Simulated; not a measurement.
MgS:
```cif
data_Mg4S4
_chemical_formula_sum 'S4 Mg4'
_space_group_name_H-M_alt 'F-43m'
_space_group_IT_number 216
_space_group_name_Hall 'F -4 2 3'
_cell_length_a 5.65176
_cell_length_b 5.65176
_cell_length_c 5.65176
_cell_angle_alpha 90.000
_cell_angle_beta 90.000
_cell_angle_gamma 90.000
loop_
_atom_site_label
_atom_site_type_symbol
_atom_site_symmetry_multiplicity
_atom_site_Wyckoff_symbol
_atom_site_fract_x
_atom_site_fract_y
_atom_site_fract_z
_atom_site_occupancy
S1 S 4 c 0.25000 0.25000 0.25000 1
Mg1 Mg 4 a 0.00000 0.00000 0.00000 1
```
(The calculation used a cell of 2 atoms; values per cell refer to that cell.)

Relaxed with PBEsol.

Q: Decompose the optical modes at the zone centre into irreducible representations, and say which are infrared and Raman allowed.

A: Point group -43m: Γ_opt = T2. Infrared: T2. Raman: T2.

Q: Assign frequencies (DFPT, PBEsol (plane waves, PAW); without the LO–TO term).

A: T2 332 cm⁻¹.

A made-up cell: these elements were put on the sites of a structure type; the Crystallography Open Database copy checked does not list it. COD files the formula under space group No. 225, so this cell is another polymorph or a model. Its standing as an ambient phase is unchecked. The PBEsol relaxation kept the symmetry of its start; phonons on a q-mesh show no instability.

Potentials: the later of the program's two PAW sets.
